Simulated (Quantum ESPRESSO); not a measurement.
**Band energies of WTe2 monolayer**

```
WTe2
1.0
    3.49622     0.00000     0.00000
   -1.74811     3.02782     0.00000
    0.00000     0.00000    16.60000
Te W
2 1
Direct
  0.00000   0.00000   0.10900
  0.00000   0.00000   0.89100
  0.66667   0.33333   0.00000
```

PBEsol (Quantum ESPRESSO, PseudoDojo norm-conserving, 80 Ry, with spin-orbit coupling); path ΓMKΓ; energies in eV from the valence-band maximum.

```
k (1/Å)  point  band 46  band 47  band 48  band 49  band 50  band 51  band 52  band 53
-------  -----  -------  -------  -------  -------  -------  -------  -------  -------
0.00         Γ    -0.69     2.62     2.62     3.03     3.03     3.32     3.32     3.59
0.23              -0.73     2.31     2.31     2.37     2.37     2.96     2.96     3.28
0.46              -1.02     1.45     1.45     2.14     2.14     2.32     2.32     3.55
0.69              -0.92     1.39     1.39     1.76     1.76     2.72     2.72     3.76
0.92              -0.65     1.53     1.53     1.84     1.84     3.06     3.06     3.24
1.04         M    -0.61     1.53     1.53     1.96     1.96     2.75     2.75     3.29
1.16              -0.45     1.50     1.62     1.86     2.09     2.83     2.94     3.32
1.40              -0.30     1.25     1.42     2.03     2.17     2.28     2.54     3.49
1.64         K     0.00     0.88     0.94     1.82     1.84     2.55     2.97     3.94
1.82              -0.27     1.17     1.30     1.89     1.97     2.14     2.44     4.11
2.01              -0.49     1.14     1.33     1.84     1.85     2.07     2.14     3.78
2.19              -0.61     0.98     1.12     1.80     1.80     1.96     2.15     3.60
2.37              -0.86     1.42     1.51     1.88     1.98     1.99     2.20     3.46
2.56              -0.74     2.10     2.15     2.19     2.30     2.71     2.79     3.26
2.83         Γ    -0.69     2.62     2.62     3.03     3.03     3.32     3.32     3.59
```

The PBEsol gap is direct, 0.88 eV at K. The valence-band maximum lies 4.42 eV below the vacuum level.

Geometry relaxed with PBEsol.

This is a model layer cut from the bulk structure; whether it is stable on its own was not checked.
